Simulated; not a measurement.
V2GeC:
```yaml
crystal:
  lattice:
    - [3.00204, 0.00000, 0.00000]
    - [-1.50102, 2.59984, 0.00000]
    - [0.00000, 0.00000, 12.02460]
  atoms:
    - { symbol: V, position: [0.66667, 0.33333, 0.58869] }
    - { symbol: V, position: [0.33333, 0.66667, 0.41131] }
    - { symbol: V, position: [0.33333, 0.66667, 0.08869] }
    - { symbol: V, position: [0.66667, 0.33333, 0.91131] }
    - { symbol: Ge, position: [0.66667, 0.33333, 0.25000] }
    - { symbol: Ge, position: [0.33333, 0.66667, 0.75000] }
    - { symbol: C, position: [0.00000, 0.00000, 0.50000] }
    - { symbol: C, position: [0.00000, 0.00000, 0.00000] }
```

Relaxed with r²SCAN. Special points in fractions of this cell's reciprocal vectors: Γ (0.000, 0.000, 0.000); M (0.500, 0.000, 0.000); K (0.333, 0.333, 0.000); A (0.000, 0.000, 0.500); L (0.500, 0.000, 0.500); H (0.333, 0.333, 0.500).

**Question.** List the band energies nearest the Fermi level at these points for r²SCAN in a plane-wave PAW code.

**Answer.** In eV from the Fermi level; about four levels below and three above (degenerate sets whole), none deeper than 8.9 eV; points with the same levels are listed once.

```json
[
 {"k": "Γ", "below": "-0.65 -0.65 -0.59 -0.19", "above": "0.01 0.01 0.27 0.27"},
 {"k": "M", "below": "-2.98 -2.68 -2.46 -0.03", "above": "0.90 0.95 1.02"},
 {"k": "K", "below": "-3.14 -3.14 -3.07 -1.49 -0.11", "above": "0.23 0.23 0.89 0.89"},
 {"k": "A", "below": "-0.68 -0.68 -0.68 -0.68 -0.35 -0.35", "above": "0.13 0.13 0.13 0.13"},
 {"k": "L", "below": "-3.12 -3.12 -2.55 -2.55", "above": "0.29 0.29 1.09 1.09"},
 {"k": "H", "below": "-3.12 -3.12 -0.84 -0.84", "above": "0.14 0.14 1.26 1.26"}
]
```

Space group P6_3/mmc. The first step of the workflow began from a Materials Project structure, measured or hypothetical; the Crystallography Open Database copy checked does not list it. Whether it is the stable phase at ambient conditions was not checked. The cell was relaxed with r²SCAN under the symmetry of its start; of distortions, only those at the zone centre were tested. The run is not spin-polarised. Spin–orbit coupling is left out wherever it is not named.

Potentials: the later of the program's two PAW sets.
